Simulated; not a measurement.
According to LDA (plane waves, PAW), Mn in the fcc (Cu type) structure (Fm-3m) relaxes to a = 3.429 Å. Mn has 12 nearest neighbours from 2.42 Å (cuboctahedral).

Electronic character: metallic (no gap). The magnetic state found is non-magnetic (starting moments vanished).

An equation-of-state fit gives a bulk modulus of 331 GPa. The relaxed-ion elastic constants in GPa are C11 = 453, C12 = 270, C44 = 197. The elastic constants imply a Debye temperature near 617 K.

This is a known high-temperature phase of the composition, computed here at zero pressure and temperature. The LDA relaxation kept the symmetry of its start; its stability against distortions is not shown here. The workflow began spin-polarised and lost its moments. As this level gives no gap, shear constants depend on the k-mesh and smearing (Fermi–Dirac, 0.1 eV here). On the denser mesh and wider smearing of the elastic run this cell carries a stress of 0.4 GPa.

Potentials: the later of the program's two PAW sets.
